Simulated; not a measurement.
**NaFeO2-type RbAcTe2**

Method: LDA, scalar-relativistic; no spin polarisation; PAW, 600 eV, 6×6×6 k-mesh, Gaussian smearing of 0.05 eV. The datasets are the program's generated set soft_2.

```
Rb Ac Te
1.0
     2.37995    1.37406    8.23855
    -2.37995    1.37406    8.23855
     0.00000   -2.74813    8.23855
Rb Ac Te
1 1 2
Direct
  0.50000 0.50000 0.50000
  0.00000 0.00000 0.00000
  0.26049 0.26049 0.26049
  0.73951 0.73951 0.73951
```

The structure was built from a prototype; whether the compound forms in it isn't claimed.

Which orbitals make up the states within about 0.6 eV of each band edge?

Valence edge: Te 5p 87 %. Conduction edge: Ac 6d 78 %, Te 5p 11 %. Shares are among the projected shells; the gap is 1.66 eV.

Density of states (tetrahedra, averaged over 0.5 eV; states/eV per cell of 4 atoms; energy in eV from the Fermi level):

| E (eV) | DOS |
| --- | --- |
| -3.60 | 0.1 |
| -3.10 | 3.5 |
| -2.60 | 2.5 |
| -2.10 | 7.6 |
| -1.60 | 5.7 |
| -1.10 | 4.6 |
| -0.60 | 0.0 |
| -0.10 | 0.0 |
| 0.40 | 0.0 |
| 0.90 | 0.3 |
| 1.40 | 1.9 |
| 1.90 | 2.2 |
| 2.40 | 3.1 |
| 2.90 | 3.0 |
| 3.40 | 5.2 |
| 3.90 | 5.8 |
| 4.40 | 6.6 |
| 4.90 | 9.5 |

Formal charges Rb⁺, Ac³⁺, Te²⁻ balance and leave closed shells on every ion, so a band insulator is expected, and the gap is 1.66 eV.

The lowest excitation takes an electron from Te back to Ac, as in polar semiconductors.

Kohn–Sham gaps of semilocal functionals lie under measured ones, often by a third or more. These numbers lack spin–orbit coupling.

Timing: the LDA single point behind this (4 atoms in its input) took 55 s of wall time on 4 threads of Arm Neoverse N1, with a peak memory of 1.3 GiB. The command was `dft run input.yaml --threads 4 --pin off --max-ram 4096MiB --backend cpu --events-out ev --progress --plain --runs-dir out`. The host was shared with other jobs. The program was a development build.
